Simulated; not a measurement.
## AcP (CsCl-type structure)

Computed with an electronic-structure code (plane waves, PAW, 600 eV cutoff): PBE, scalar-relativistic, no spin polarisation, Γ-centred 10×10×10 mesh, 0.05 eV Gaussian smearing. The datasets are the program's generated set soft_2.

```cif
data_structure
_symmetry_space_group_name_H-M 'Pm-3m'
_symmetry_Int_Tables_number 221
_cell_length_a 3.7691
_cell_length_b 3.7691
_cell_length_c 3.7691
_cell_angle_alpha 90.000
_cell_angle_beta 90.000
_cell_angle_gamma 90.000
_cell_volume 53.55
loop_
_atom_site_label
_atom_site_type_symbol
_atom_site_symmetry_multiplicity
_atom_site_Wyckoff_symbol
_atom_site_fract_x
_atom_site_fract_y
_atom_site_fract_z
_atom_site_occupancy
Ac1 Ac 1 a 0.00000 0.00000 0.00000 1
P1 P 1 b 0.50000 0.50000 0.50000 1
```

The structure was built from a prototype; whether the compound forms in it isn't claimed.

Question: Which orbitals carry the states at the Fermi level, and how many states are there?

Answer: Within 0.1 eV of it: P 3p 52 %, Ac 6d 33 %, Ac 5f 12 % (shares among the projected shells). The density of states at the Fermi level is about 0.39 states/eV per cell, averaged over 0.3 eV.

Density of states (tetrahedra, averaged over 0.4 eV; states/eV per cell of 2 atoms; energy in eV from the Fermi level; projections on Löwdin-orthogonalised atomic orbitals, summed over sites):

```csv
E,total,Ac 6d,P 3p,Ac 5f,Ac 7s,P 3s
-4.05,0.10,0.03,0.05,0.00,0.02,0.00
-3.65,0.44,0.14,0.21,0.01,0.05,0.00
-3.25,1.07,0.36,0.53,0.04,0.09,0.01
-2.85,2.25,0.66,1.18,0.12,0.18,0.02
-2.45,1.88,0.51,1.03,0.12,0.11,0.03
-2.05,1.31,0.34,0.75,0.10,0.04,0.03
-1.65,1.59,0.34,0.99,0.15,0.01,0.03
-1.25,1.66,0.39,1.02,0.13,0.03,0.03
-0.85,1.68,0.46,1.01,0.11,0.03,0.02
-0.45,2.69,0.52,1.85,0.21,0.03,0.02
-0.05,0.47,0.12,0.27,0.06,0.01,0.00
0.35,0.61,0.42,0.12,0.04,0.02,0.00
0.75,1.07,0.85,0.10,0.06,0.03,0.00
1.15,1.60,1.27,0.13,0.10,0.05,0.01
1.55,0.95,0.70,0.06,0.11,0.05,0.00
1.95,0.71,0.45,0.04,0.13,0.07,0.00
2.35,0.77,0.44,0.03,0.19,0.07,0.01
2.75,1.68,0.97,0.05,0.43,0.09,0.04
3.15,3.27,1.72,0.14,0.86,0.12,0.21
3.55,3.13,1.31,0.20,1.11,0.12,0.17
3.95,3.37,1.13,0.23,1.56,0.10,0.12
```

Formal charges Ac³⁺, P³⁻ balance and leave closed shells on every ion, yet the run finds no gap: the anions' valence bands overlap the cations' empty bands by 0.4 eV on the mesh. Semilocal functionals make gaps too small, by up to about 1 eV in such compounds, so the real crystal may have a narrow gap or be a semimetal.

No spin–orbit coupling, a notable omission for heavy elements.

A run of the PBE single point behind this (2 atoms in its input) took 14 s (wall time) on 2 threads (processor not recorded). Command: `dft run input.yaml --threads 2 --pin off --max-ram 3072MiB --backend cpu --events-out ev --progress --plain --runs-dir out`. The program was a development build.
